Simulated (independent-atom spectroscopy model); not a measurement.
Calculated thin-foil intensities (RBEB ionisation, xraylib yields and rates) for an ideal detector. Only a fixed set of main lines is modelled (Kα, Kβ; from Sc Lℓ, Lη, Lα, Lβ1-4,6,15, Lγ1-3; from Gd Mα and Mβ, which are rough), and Siegbahn partners within 80 eV are merged at their weighted mean. Lines under 0.5 % are left out. Conditions: 200 keV beam, spectrum up to 20 keV.

Problem. Every element of the compound shows at least one peak. Which elements are present, and in what ratio?

```
energy (keV)  relative intensity
       0.615                 7.8
       0.628                 2.1
       0.705                73.5
       0.718                21.0
       0.743                 2.2
       0.760                0.56
       0.792                 4.2
       0.851                29.9
       0.868                 8.2
       0.940                 1.6
       1.740                28.2
       1.836                0.78
       6.400               100.0
       7.058                13.4
       7.472                32.0
       8.265                 4.3
```

In this model the signal per atom, relative to the largest, is 1.00 for the peak at 6.400, 0.960 for the peak at 7.472, 0.846 for the peak at 1.740.

Solution. Fe₃SiNi. Assignments: 0.615 Fe Lℓ, 0.628 Fe Lη, 0.705 Fe Lα1,2, 0.718 Fe Lβ1, 0.743 Ni Lℓ, 0.760 Ni Lη, 0.792 Fe Lβ3,4, 0.851 Ni Lα1,2, 0.868 Ni Lβ1, 0.940 Ni Lβ3,4, 1.740 Si Kα1,2, 1.836 Si Kβ1,3, 6.400 Fe Kα1,2, 7.058 Fe Kβ1,3, 7.472 Ni Kα1,2, 8.265 Ni Kβ1,3. Intensity over signal per atom gives Fe 100.0/1.00 ≈ 100, Ni 32.0/0.960 ≈ 33, Si 28.2/0.846 ≈ 33, in the ratio 3 : 1 : 1.
